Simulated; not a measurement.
How far is this CoSn from the hull?

All numbers below come from an electronic-structure code, DFT PBE, scalar-relativistic, plane waves, PAW. Settings: cutoff 420 eV, Γ-centred meshes spaced at most about 0.3 Å⁻¹, and about 0.25 Å⁻¹ or finer for metals (2π included), Gaussian smearing. No spin polarisation.

Energies over the elements count from the elements' standard structures at the same level, with no fitted energy shifts. The references include grey tin.

These are static total energies at zero pressure.

The competitors are the elements and 6 reference phases of this chemical system (from databases or known types: Co2Sn, Co3Sn, Co3Sn2, CoSn, CoSn2, CoSn3), relaxed at the same level; other known phases may be missing.

The candidate was reached from: CdSe type (P6_3mc), changed on relaxing.

```cif
data_structure
_symmetry_space_group_name_H-M 'P 1'
_symmetry_Int_Tables_number 1
_cell_length_a 4.3982
_cell_length_b 4.3982
_cell_length_c 5.0247
_cell_angle_alpha 90.000
_cell_angle_beta 90.000
_cell_angle_gamma 120.000
_cell_volume 84.18
loop_
_atom_site_label
_atom_site_type_symbol
_atom_site_fract_x
_atom_site_fract_y
_atom_site_fract_z
_atom_site_occupancy
Co1 Co 0.66667 0.33333 0.75000 1
Co2 Co 0.33333 0.66667 0.25000 1
Sn1 Sn 0.66667 0.33333 0.25000 1
Sn2 Sn 0.33333 0.66667 0.75000 1
```

Question: Is it stable, and against what?

Answer: Not the lowest form: another structure of the same formula lies lower. Its formation energy is 0.469 eV/atom. The lowest competing phase at this composition is this:

```json
{"phase": "CoSn", "space group": "P6/mmm (No. 191)", "source": "Materials Project", "share of atoms": "1.0000", "ΔE_f (eV/atom)": "-0.087"}
```

The candidate lies 0.56 eV/atom above this phase. The candidate matches no cell in the subsets of the Crystallography Open Database and the Materials Project at hand. A phase this far over the hull is unlikely to be made.
